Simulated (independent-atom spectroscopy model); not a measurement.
Simulated: refractive index n = 1 − δ + i β from Henke atomic scattering factors, independent atoms; the tables cover 30 eV to 30 keV.

The intended calculation: Rb₂Te₅, density 4.769 g/cm³, photon energy 6930.3 eV.

Question: The run returned δ = 1.681e-06 and β = 2.413e-07. What was wrong with the input?

Answer: The density was typed ten times too small, and δ and β scale with it. The sound input gives δ = 1.681e-05 and β = 2.413e-06. The typed input was:

```yaml
formula: Rb2Te5
density: 0.4769   # g/cm3
photon_energy: 6930.3   # eV
```
